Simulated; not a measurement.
# Two states of FeP

```
CELL_PARAMETERS angstrom
5.10630 2.55315 2.55315
2.55315 5.10630 2.55315
2.55315 2.55315 5.10630
ATOMIC_POSITIONS crystal
Fe 0.00000 0.00000 0.00000
Fe 0.50000 0.50000 0.50000
P 0.25000 0.25000 0.25000
P 0.75000 0.75000 0.75000
```

The numbers come from plane-wave PAW DFT: r2SCAN, 500 eV, 6×6×6 Γ-centred k points, fermi-dirac occupations (width 0.0384 eV). Nothing was relaxed.

State A: Fe1 up, Fe2 up (collinear spin). State B: Fe1 up, Fe2 down (collinear spin).

**Question.** Which state is lower, and how do they differ?

**Answer.** State B is lower by 60.6 meV an atom at zero smearing; in free energy at this smearing B lies -60.1 meV an atom from A.

| state | free energy (meV/atom) | largest moment in a small sphere (μB) | net moment (μB/cell) | gap on mesh (eV) | pressure (GPa) | largest force (eV/Å) |
| --- | --- | --- | --- | --- | --- | --- |
| A | 60.1 | 3.23 | 6.69 | metal | -13.2 | 0.02 |
| B | 0.0 | 3.39 | 0.00 | metal | -9.7 | 0.00 |

Origin: a known structure type with other elements, at an estimated volume, so it need not be a known compound. Caveats: the k mesh is coarse if the cell is a metal; atoms or cell far from equilibrium.

Time and hardware: of two timed runs behind this (inputs of 4 atoms), the shorter took 79 s of wall time and the longer 3.8 min, on one thread (processor not recorded). The program was a development build.
